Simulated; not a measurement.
# Na2Te2H and its competing phases

All numbers below come from DFT PBE, scalar-relativistic, plane waves, PAW. All cells share a 420 eV cutoff and Γ-centred k meshes spaced about 0.3 Å⁻¹ or finer (0.25 for metals, 2π included). No spin polarisation.

Energies over the elements count from the elements' standard structures at the same level (H₂ as a molecule), with no fitted energy shifts.

Temperature and zero-point effects are left out. These runs have no spin–orbit coupling, which can matter for Te. The reference form of Te is held partly by dispersion forces, which this level lacks. With hydrogen, zero-point motion can shift formation energies by some tens of meV/atom.

The competitors are the elements and 3 reference phases of this chemical system (from databases or known types: Na2Te, NaH, NaTe3), relaxed at the same level; other known phases may be missing.

The candidate was reached from: a relaxed cell, shaken at random and relaxed again.

```cif
data_structure
_symmetry_space_group_name_H-M 'P 1'
_symmetry_Int_Tables_number 1
_cell_length_a 6.5337
_cell_length_b 6.6537
_cell_length_c 6.8882
_cell_angle_alpha 95.338
_cell_angle_beta 114.328
_cell_angle_gamma 92.204
_cell_volume 270.70
loop_
_atom_site_label
_atom_site_type_symbol
_atom_site_fract_x
_atom_site_fract_y
_atom_site_fract_z
_atom_site_occupancy
Na1 Na 0.61718 0.38172 0.75131 1
Na2 Na 0.87894 0.10127 0.24637 1
Na3 Na 0.38282 0.61828 0.24869 1
Na4 Na 0.12106 0.89873 0.75363 1
Te1 Te 0.37376 0.11493 0.25002 1
Te2 Te 0.08460 0.40619 0.69189 1
Te3 Te 0.62624 0.88507 0.74998 1
Te4 Te 0.91540 0.59381 0.30811 1
H1 H 0.36363 0.22140 0.03121 1
H2 H 0.63636 0.77860 0.96879 1
```

Question: Into what would it decompose?

Answer: Its formation energy is -0.484 eV/atom. The lowest competing mixture at this composition is this:

```csv
phase,space group,source,share of atoms,ΔE_f (eV/atom)
H₂ gas,-,element,0.2000,0.000
Na2Te,Fm-3m (No. 225),COD,0.4800,-0.940
NaTe3,P-3c1 (No. 165),Materials Project,0.3200,-0.389
```

The mixture lies at -0.576 eV/atom, and the candidate lies 92 meV/atom above it. At finite temperature the entropy of the gas favours decomposition further. It holds Te–Te pairs (shortest 2.84 Å).
